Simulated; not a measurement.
BAs:
```cif
data_As3B3
_chemical_formula_sum 'B3 As3'
_space_group_name_H-M_alt 'P6222'
_space_group_IT_number 180
_space_group_name_Hall 'P 62 2 (0 0 4)'
_cell_length_a 3.42900
_cell_length_b 3.42900
_cell_length_c 7.40259
_cell_angle_alpha 90.000
_cell_angle_beta 90.000
_cell_angle_gamma 120.000
loop_
_atom_site_label
_atom_site_type_symbol
_atom_site_symmetry_multiplicity
_atom_site_Wyckoff_symbol
_atom_site_fract_x
_atom_site_fract_y
_atom_site_fract_z
_atom_site_occupancy
B1 B 3 d 0.50000 0.00000 0.50000 1
As1 As 3 c 0.50000 0.00000 0.00000 1
```

This is the PBEsol-relaxed structure.

Task: All from PBEsol (plane waves, PAW), unless another level is named. Give the smallest direct gap on the standard path.

Result: 2.10 eV.

Task: What about the HSE06 gap on the PBEsol cell?

Result: 0.90 eV.

Task: And the formation energy from the elements (no fitted shifts)?

Result: 0.38 eV/atom.

Task: Predict the gap with spin–orbit coupling.

Result: 0.31 eV.

Space group P6_222. The start of the workflow was typed in or built on a structure type; neither database checked (COD, Materials Project) lists it. It is not the phase usual at ambient conditions (space group No. 216). The PBEsol relaxation kept the symmetry of its start; of distortions, only those at the zone centre were tested. Its formation energy is positive at this level, so the cell may be metastable or incomplete. The references are the lowest solids computed at this level, not always the standard phases. Spin–orbit coupling is left out wherever it is not named.

Potentials: the earlier of the program's two PAW sets. The files were generated under PBE; for other functionals the program regenerates the frozen cores, and for LDA and PBEsol the local potential too.
